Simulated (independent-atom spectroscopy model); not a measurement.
# CaZn₅: neutron scattering length density

Material: CaZn₅, density 5.956 g/cm³ (from a DFT-relaxed cell). Calculated from tabulated bound coherent scattering lengths (real part) and cross sections, with absorption scaled as 1/v; nuclear scattering only.

Wavelength 2.36 Å.

| Quantity | Value |
| --- | --- |
| Scattering length density | 3.24 × 10⁻⁶ Å⁻² |
| Critical q | 0.0128 Å⁻¹ |
| Absorption coefficient | 0.0767 cm⁻¹ |
| Incoherent coefficient | 0.00425 cm⁻¹ |
| N × coherent cross section (no crystal structure) | 0.225 cm⁻¹ |
| 1/e length, absorption and incoherent | 124 mm |
| X-ray scattering length density at Cu Kα (rₑNΣf₁, Henke) | 44.8 × 10⁻⁶ Å⁻² |
